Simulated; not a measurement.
TaS2 (CdI2 type, P-3m1), the unnamed program at the LDA level (PAW), all energies at zero smearing, with the estimated change up to a 700 eV cutoff added, with one set of potentials and settings (totals compare only within such a set). Cell of 3 atoms (1 Ta, 2 S): -11425.761 eV.

```tsv
element	reference phase	E (eV/atom)
Ta	Im-3m, 1 atoms in the cell	-9683.3646
S	Fddd, 32 atoms in the cell	-869.4936
```

Formation energy per atom, worked out: (-11425.761 − 1×(-9683.3646) − 2×(-869.4936))/3 = -1.136 eV/atom (-110 kJ per mol of atoms), at 0 K, without zero-point energy or fitted corrections.

This is a known high-temperature phase of the composition, computed here at zero pressure and temperature. Symmetry was held in the LDA relaxation; whether a distortion lowers the energy is not shown. The run is not spin-polarised. A crystal of weakly bound layers computed without a dispersion correction: the cell and the soft elastic constants depend strongly on that. The references are the lowest solids computed at this level, not always the standard phases. Scalar-relativistic: spin–orbit coupling is off unless named, which matters more the heavier the elements.

Potentials: the earlier of the program's two PAW sets. The files were generated under PBE; for other functionals the program regenerates the frozen cores, and for LDA and PBEsol the local potential too.
